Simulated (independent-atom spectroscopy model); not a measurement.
Model calculation of the specular X-ray reflectivity by Parratt recursion with Névot-Croce roughness and Henke factors; no beam divergence or background; θ is the grazing angle of incidence, not 2θ. Photon energy 10000 eV (λ = 1.2398 Å).

Problem. A film of La lies on SrTiO₃ (density 5.12 g/cm³, roughness 0.52 nm). What thickness, density and surface roughness give this curve?

(θ (°), log₁₀ R): (0.100, -0.05), (0.150, -0.08), (0.200, -0.14), (0.250, -0.42), (0.300, -1.03), (0.350, -1.61), (0.400, -1.97), (0.450, -2.16), (0.500, -2.46), (0.550, -2.83), (0.600, -3.00), (0.650, -3.11), (0.700, -3.36), (0.750, -3.72), (0.800, -3.89), (0.850, -3.93), (0.900, -4.12), (0.950, -4.50), (1.000, -4.78), (1.050, -4.75), (1.100, -4.85), (1.150, -5.22), (1.200, -5.71), (1.250, -5.65), (1.300, -5.60), (1.350, -5.89), (1.400, -6.59), (1.450, -6.76), (1.500, -6.43), (1.550, -6.55), (1.600, -7.15), (1.650, -8.67), (1.700, -7.36), (1.750, -7.24), (1.800, -7.60), (1.850, -8.63), (1.900, -8.33), (1.950, -7.98), (2.000, -8.11), (2.050, -8.58), (2.100, -8.88), (2.150, -8.68), (2.200, -8.69), (2.250, -8.93)

Solution. The curve was made with thickness 15.8 nm, density 5.72 g/cm³ and roughness 0.9 nm. In a fit the fringe spacing fixes the thickness, the fringe contrast, and the critical angle where the film's is the higher one, the density, and the decay at high angle the roughness. Three successive clear minima on this grid, from 1.65° to 2.1°, give λ/(2Δsin θ) ≈ 16 nm without a refraction correction.
